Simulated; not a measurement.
Input:

ZnGa$_{2}$Se$_{4}$:
```
CELL_PARAMETERS angstrom
     -2.78290     2.78290     5.46801
      2.78290    -2.78290     5.46801
      2.78290     2.78290    -5.46801
ATOMIC_POSITIONS crystal
  Zn 0.50000 0.50000 0.00000
  Ga 0.25000 0.75000 0.50000
  Ga 0.00000 0.00000 0.00000
  Se 0.63159 0.12485 0.02096
  Se 0.87515 0.89611 0.50674
  Se 0.10389 0.61063 0.97904
  Se 0.38937 0.36841 0.49326
```

This is the r²SCAN-relaxed structure.

### Question
All from plane-wave PAW r²SCAN, unless another level is named. Give the band gap.

### Answer
2.04 eV (direct).

### Question
Predict the formation energy from the elements (no fitted shifts).

### Answer
-0.77 eV/atom.

### Question
What about the valence-band maximum?

### Answer
at Γ.

Space group I-4. The first step of the workflow began from a Materials Project structure, measured or hypothetical; the Crystallography Open Database copy checked does not list it. Its standing as an ambient phase is unchecked. The r²SCAN relaxation kept the symmetry of its start; whether a distortion lowers the energy is not shown. The references are the lowest solids computed at this level, not always the standard phases. Spin–orbit coupling is left out wherever it is not named.

Potentials: the later of the program's two PAW sets.
